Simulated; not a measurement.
# Al₂C: competing structures

Level of theory: DFT PBE, scalar-relativistic, plane waves, PAW. Settings: cutoff 420 eV, Γ-centred meshes spaced at most about 0.3 Å⁻¹, and about 0.25 Å⁻¹ or finer for metals (2π included), Gaussian smearing. No spin polarisation.

Formation energies are uncorrected and refer to the elements' standard structures at the same level.

Temperature and zero-point effects are left out. The comparison covers the computed candidates alone. Kohn–Sham gaps at this level usually fall short of measured ones. The reference form of C is held partly by dispersion forces, which this level lacks.

Invented guesses were relaxed alike, and ends that match in structure were merged. ΔE counts from the first row. Coordination counts C atoms around Al (those within 1.25 times the shortest such distance or 1.15 times the sum of covalent radii; a plus sign parts nearer from farther groups; the shortest distance is added where it is long for a bond; a slash parts the counts of unlike sites). The ends were matched against large subsets of the Crystallography Open Database and the Materials Project, so a missing match doesn't prove that a structure is unreported.

```csv
#,reached from,type and space group,atoms,Å³/atom,coordination,ΔE (meV/atom),gap on mesh (eV),in databases,checks
1,NiTe2 type (P-3m1),"anti-cadmium iodide, P-3m1 (No. 164)",3,12.4,Al 3,0,0.00,no match,no imaginary mode on a 3×3×2 q mesh
2,"a relaxed cell, shaken at random and relaxed again",P4/nmm (No. 129),6,12.1,Al 1/5,119,0.00,no match,-
3,random cell without symmetry,Immm (No. 71),6,13.7,Al 3,146,0.00,no match,-
4,"a relaxed cell, shaken at random and relaxed again",Pm (No. 6),6,12.8,Al 2/3,174,0.00,no match,-
5,NdCo2 type (I4_1/amd),I4_1/amd (No. 141),6,12.7,Al 2+2,656,0.00,no match,-
6,Fe2P type (P-62m),P-62m (No. 189),9,13.5,Al 1/2,678,0.00,no match,-
7,Al2Os type (I4/mmm),I4/mmm (No. 139),3,11.8,Al 4,784,0.00,no match,-
8,NbH2 type (Fm-3m),"anti-fluorite, Fm-3m (No. 225)",3,13.1,Al 4 from 2.3 Å,874,0.00,no match,-
9,"Fe2Si type (P-3m1), changed on relaxing","Ni2In, P6_3/mmc (No. 194)",6,12.3,Al 5 from 2.4 Å/6 from 2.7 Å,1063,0.00,no match,-
10,random cell,F-43m (No. 216),3,15.4,Al 4 from 2.5 Å/6 from 2.8 Å,1436,0.15,no match,-
11,AlB2 type (P6/mmm),P6/mmm (No. 191),3,14.4,Al 6 from 2.8 Å,1758,0.00,no match,-
```

The lowest: Space group P-3m1 (No. 164), trigonal, a = 3.095 Å, c = 4.493 Å. Al is surrounded by 3 C at 2.07 Å; C is surrounded by 6 Al at 2.07 Å. Its energy over the elements is +0.02 eV/atom. The formation energy is too near zero to say whether this cell lies below the elements. An observed structure of this formula, if there is one, may be missing.

```yaml
crystal:
  lattice:
    - [3.09462, 0.00000, 0.00000]
    - [-1.54731, 2.68002, 0.00000]
    - [0.00000, 0.00000, 4.49310]
  atoms:
    - { symbol: Al, position: [0.33333, 0.66667, 0.23249] }
    - { symbol: Al, position: [0.66667, 0.33333, 0.76751] }
    - { symbol: C, position: [0.00000, 0.00000, 0.00000] }
```

The second: Space group P4/nmm (No. 129), tetragonal, a = 3.061 Å, c = 7.729 Å. Al on its first site is surrounded by 1 C at 1.93 Å; Al on its second site has 5 C at 2.09–2.18 Å; C has 1 Al at 1.93 Å and 5 Al at 2.09–2.18 Å. Counting C atoms around Al, the first has Al 3 and the second has Al 1/5. Shaken at random and relaxed again, row 5 falls into row 4, 0.48 eV/atom lower, so it is a saddle point or a shallow minimum. Cells without such a test can be saddle points. Some candidate types were left out of the draw beforehand, so a known form may be missing.
